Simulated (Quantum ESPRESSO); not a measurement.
## Kohn-Sham bands of BN monolayer

```xyz
2
Lattice="2.5016 0.0000 0.0000 -1.2508 2.1665 0.0000 0.0000 0.0000 14.0000" Properties=species:S:1:pos:R:3 pbc="T T F"
B     -1.2508     0.7222     0.0000
N      0.0000     0.0000     0.0000
```

Materials Project entry mp-7991; symmetrised, unrelaxed at this level. Computed values, not measurements, from PBEsol: Quantum ESPRESSO (norm-conserving PseudoDojo potentials, cutoff 68 Ry, no spin polarisation, no spin-orbit coupling) on a Γ-centred 18×18×1 mesh, then Wannier90. Density: 18×18×1 mesh, cold smearing 0.01 Ry. The layer is cut from the bulk entry, unrelaxed, and repeats every 14.0 Å along c.

Energies are relative to the valence-band maximum; weights are on the orthonormalised atomic waves of the pseudopotential files, averaged over the group. 8 electrons a cell are treated as valence.

| bands | from (eV) | to (eV) | filling | weight on atomic waves |
|---|---|---|---|---|
| 1 | -17.64 | -13.91 | filled | [?] |
| 2–4 | -8.93 | 0.00 | filled | [?] |

**Question.** Which atomic shells make up each group?

**Answer.** 
- 1, weight on atomic waves: N 2s 54 %, B 2p 29 %, B 2s 13 %
- 2–4, weight on atomic waves: N 2p 69 %, B 2p 22 %, B 2s 6 %

The Kohn-Sham gap over both meshes and the path is 4.66 eV.
